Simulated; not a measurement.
Ge:
```xyz
6
Lattice="5.5732 0.0000 0.0000 0.0000 5.5732 0.0000 0.0000 0.0000 31.0000" Properties=species:S:1:pos:R:3 pbc="T T F"
Ge     0.0000     0.0000    15.5000
Ge     2.7866     2.7866    15.5000
Ge     0.8533     3.6399    16.7529
Ge     4.7199     1.9333    16.7529
Ge     3.6399     4.7199    14.2471
Ge     1.9333     0.8533    14.2471
```
The layer is periodic in x and y and isolated along z.

Relaxed with r²SCAN+D4.

Tabulate the total density of states from r²SCAN+D4 (plane waves, PAW).

States/eV per cell of 6 atoms, means over 0.25 eV bins, energy of the bin centre from the Fermi level.

| E (eV) | total |
|---|---|
| -7.85 | 1.17 |
| -7.60 | 1.18 |
| -7.35 | 1.18 |
| -7.10 | 0.24 |
| -6.85 | 0.34 |
| -6.60 | 0.43 |
| -6.35 | 0.56 |
| -6.10 | 0.78 |
| -5.85 | 1.34 |
| -5.60 | 7.95 |
| -5.35 | 3.06 |
| -5.10 | 1.29 |
| -4.85 | 0.00 |
| -4.60 | 0.00 |
| -4.35 | 0.00 |
| -4.10 | 0.00 |
| -3.85 | 0.00 |
| -3.60 | 0.00 |
| -3.35 | 0.00 |
| -3.10 | 2.36 |
| -2.85 | 6.32 |
| -2.60 | 6.91 |
| -2.35 | 1.63 |
| -2.10 | 3.44 |
| -1.85 | 6.35 |
| -1.60 | 2.87 |
| -1.35 | 1.61 |
| -1.10 | 3.82 |
| -0.85 | 2.60 |
| -0.60 | 2.88 |
| -0.35 | 4.25 |
| -0.10 | 3.33 |
| 0.15 | 2.44 |
| 0.40 | 3.24 |
| 0.65 | 5.93 |
| 0.90 | 4.01 |
| 1.15 | 0.02 |
| 1.40 | 0.00 |
| 1.65 | 0.00 |
| 1.90 | 0.00 |
| 2.15 | 0.00 |
| 2.40 | 1.06 |
| 2.65 | 3.33 |
| 2.90 | 2.44 |
| 3.15 | 5.01 |
| 3.40 | 5.44 |
| 3.65 | 3.88 |
| 3.90 | 5.86 |
| 4.15 | 3.66 |
| 4.40 | 1.52 |
| 4.65 | 3.66 |

Space group P-42_1m (buckled pentagonal (penta-graphene)-type). The layer was typed in or built on a layer type; whether it exists free-standing was not checked. The r²SCAN+D4 relaxation kept the symmetry of its start; its stability against distortions is not shown here. Spin–orbit coupling is left out wherever it is not named.

Potentials: the later of the program's two PAW sets.
